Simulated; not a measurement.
## Which oxides hold their oxygen?

A comparison from first-principles data. At an interface, oxygen moves towards the element that binds it most strongly. Formation energy per oxygen atom ranks the binary oxides, and the reference for it cancels in every difference.

The reference row is α-quartz SiO2. Reaction per O atom: the row's oxide plus the reference's other element gives the reference oxide plus the row's element.

### Data

Levels of theory: ΔH_f: r²SCAN, 0 K, against the elements in the same set-up, no fitted corrections; the partner's electronegativity: pymatgen's element table.

Model: energy per O = ΔH_f × atoms per O; reaction energy = reference − row (positive: the row is not reduced).

```tsv
crystal	ΔH_f (eV/atom)	atoms per O	electronegativity of the partner (Pauling)	energy per O (eV)	reaction energy (eV)
Ti2O (anti-CdI2 type)	−1.966	3.000	1.54	−5.898	1.41
β-Ga2O3	−2.063	1.667	1.81	−3.439	−1.05
Ag3O (P-31m, hP8)	−0.120	4.000	1.93	−0.480	−4.01
ZrO2 (P4₂/nmc)	−3.692	1.500	1.33	−5.538	1.05
Ti2O3 (corundum)	−3.140	1.667	1.54	−5.234	0.74
Li2O2 (P6₃/mmc, hP8)	−1.506	2.000	0.98	−3.012	−1.48
PbO2 (rutile)	−0.936	1.500	2.33	−1.404	−3.09
SiO2 (P6₃22, hP12)	−2.982	1.500	1.90	−4.473	−0.02
α-quartz SiO2, reference	−2.994	1.500	1.90	−4.491	0.00
```

Runs started from generated or typed cells of the structure named: β-Ga2O3; ZrO2. Not checked to be the ambient phase: Ti2O (anti-CdI2 type); Ag3O (P-31m, hP8); Ti2O3 (corundum); Li2O2 (P6₃/mmc, hP8). No claim is made that these are known or stable phases: SiO2 (P6₃22, hP12). Over 15 meV/atom above the lowest phase of their formula at hand: ZrO2 (27 meV/atom, r²SCAN). Known as high-temperature phases, here as static cells: ZrO2. Spin–orbit coupling is left out unless named. No other phase of the formula is at hand at the same level beside Ti2O3 (corundum), Ti2O (anti-CdI2 type), Li2O2 (P6₃/mmc, hP8), Ag3O (P-31m, hP8). ΔH_f counts from the lowest computed solid of each element, oxygen or nitrogen as a molecular crystal: Ag (R-3m), Ga (Cmce), Li (Fm-3m), O (C2/m, antiferromagnetic), Pb (Fm-3m), Si (Fd-3m), Ti (P6/mmm), Zr (P6_3/mmc).

### Worked example

For PbO2, step by step:

energy per O: −0.936 × 1.500 = −1.404 eV; reaction energy: (−4.491) − (−1.404) = −3.09 eV.

### Result

Ranking by reaction energy, most stable first: Ti2O (anti-CdI2 type) (1.41 ± 0.12), ZrO2 (1.05 ± 0.065), Ti2O3 (corundum) (0.74 ± 0.071), α-quartz SiO2 (0.00 ± 0.065) ≈ SiO2 (P6₃22, hP12) (−0.02 ± 0.065), β-Ga2O3 (−1.05 ± 0.071), Li2O2 (P6₃/mmc, hP8) (−1.48 ± 0.084), PbO2 (−3.09 ± 0.065), Ag3O (P-31m, hP8) (−4.01 ± 0.16). The ± follows from allowances picked for this note (ΔH_f 0.04 eV/atom, 0.025 eV on the figure itself), carried to first order and added in quadrature, each row's own inputs moving alone; ≈ joins neighbours closer than their two ± added in quadrature. On this figure 3 of 8 candidates do clearly better than the reference.

The usual expectation is that energy per O rises with the partner's electronegativity (electropositive partners give up charge most readily and bind oxygen hardest). These rows show that weakly (rank correlation 0.55 over 9 rows); without Li2O2 (P6₃/mmc, hP8) it is 0.86. Li2O2 is a peroxide: its oxygen atoms stay bonded in pairs, so its energy per O understates how strongly lithium binds oxygen in the normal oxide, Li2O.

Not reduced by the reference's element: Ti2O (anti-CdI2 type), ZrO2, Ti2O3 (corundum) (the elements of such rows can in turn scavenge oxygen from α-quartz SiO2). Reduced: β-Ga2O3, Ag3O (P-31m, hP8), Li2O2 (P6₃/mmc, hP8), PbO2.

### Caveats

Lower oxides of the row's element, ternary and intermetallic products and entropy are ignored and can undo a positive result. Uncorrected formation energies carry the functional's error for the molecule, which cancels in the reaction energy. Phases over 50 meV/atom above the lowest one at hand were not drawn (by r²SCAN where it compared them, else by the largest value; a layered or molecular lowest phase counts only with a dispersion term); other phases could lie lower still. The rows are a sample and no shortlist: familiar crystals first, some related and some not, whatever their agreement with measurement; tables with many equal figures were not kept. Limits of the draw: ΔH_f under −0.1 eV/atom; for ΔH_f, runs without a dispersion term and no Mn. The lowest computed cells of Ti, Li and Ag are not their usual room-temperature ones (hcp, bcc and fcc). As a rule kept out of such tables: 4f compounds, open-shell compounds run without a Hubbard term (Ti2O3 is an exception: it was run without spin polarisation or a Hubbard term and came out metallic, while the real crystal is a small-gap semiconductor at room temperature), cells found unstable in the tests at hand, cells close to a higher symmetry, and runs set to a pressure or over 12 % in volume from the crystal's fullest run.
